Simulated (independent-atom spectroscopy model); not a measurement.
## Rb₇Th₆F₃₂: electron mean free paths

Material: Rb₇Th₆F₃₂, density 5.457 g/cm³ (from a DFT-relaxed cell). Computed with TPP-2M (inelastic) and free-atom Dirac partial waves (elastic, transport); the effective attenuation length for overlayers is L = λ(1 − 0.738 ω) with albedo ω = λ/(λ + λ_tr). The TPP-2M gap parameter is set to 0, which shortens the paths if the solid is an insulator. Both formulas are extrapolated above 2 keV.

TPP-2M valence count per formula unit: 255; free-electron plasmon energy 21.1 eV.

```
energy (eV)  inelastic λ (nm)  elastic (nm)  transport (nm)  albedo  attenuation length (nm)
        100             0.498         0.376           0.833   0.374                    0.361
        300             0.839         0.683            2.45   0.255                    0.681
        700              1.49          1.03            5.50   0.214                     1.26
        879              1.77          1.17            7.01   0.202                     1.51
        907              1.81          1.19            7.24   0.200                     1.54
       1000              1.95          1.26            8.02   0.196                     1.67
       1200              2.24          1.41            9.90   0.185                     1.94
       5000              7.06          3.44            61.4   0.103                     6.53
```
